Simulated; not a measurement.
Crystals of one structure type (rock salt) and one family of elements, relaxed and computed with an electronic-structure code at the PBEsol level (PAW).

```json
[
 {"crystal": "KI", "gap (eV)": "3.87", "electron conductivity mass (mₑ)": "?"},
 {"crystal": "NaBr", "gap (eV)": "4.07", "electron conductivity mass (mₑ)": "0.31"},
 {"crystal": "RbCl", "gap (eV)": "4.90", "electron conductivity mass (mₑ)": "0.42"},
 {"crystal": "KCl", "gap (eV)": "5.10", "electron conductivity mass (mₑ)": "0.43"},
 {"crystal": "KF", "gap (eV)": "6.15", "electron conductivity mass (mₑ)": "0.54"},
 {"crystal": "LiCl", "gap (eV)": "6.35", "electron conductivity mass (mₑ)": "0.46"},
 {"crystal": "LiF", "gap (eV)": "9.05", "electron conductivity mass (mₑ)": "0.88"}
]
```

Q: Fit a straight line to ln m* against ln E_g and predict the withheld value.

A: Least squares on the 6 shown rows: ln m* = 1.22 × ln E_g + (-2.867), with a scatter of 8 %. For KI this gives 0.30. The run itself gave 0.32, within the scatter.

All cells were relaxed under the symmetry of their starts (and spin orders); stability against distortions was not tested throughout. Scalar-relativistic: spin–orbit coupling is off unless named, which matters more the heavier the elements.

Potentials: the later of the program's two PAW sets.
